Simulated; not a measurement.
BaTiO3 (cubic perovskite), relaxed with r²SCAN (plane waves, PAW): a = b = c = 3.9944 Å, α = β = γ = 90.00°.

| Property | Result |
|---|---|
| gap (eV) | 2.18 |
| B₀ by P(V) fit (GPa) | 181 |

Problem. The same phase is relaxed and computed with HSE06 in the same code. What are the cell and these values now?

Solution. a = 3.9769 Å, b = 3.9769 Å, c = 3.9769 Å, α = 90.00°, β = 90.00°, γ = 90.00°.

gap (eV): 3.26
B₀ by P(V) fit (GPa): 186

Not the usual ambient phase: BaTiO3, cubic perovskite. Unstable at this level: BaTiO3, cubic perovskite with r²SCAN. All cells were relaxed under the symmetry of their starts (and spin orders); stability against distortions was not tested throughout. Rows with no word on spin ran without spin polarisation. Spin–orbit coupling is left out wherever it is not named.

Potentials: the earlier of the program's two PAW sets. The files were generated under PBE; for other functionals the program regenerates the frozen cores, and for LDA and PBEsol the local potential too.

The program is a plane-wave DFT code.
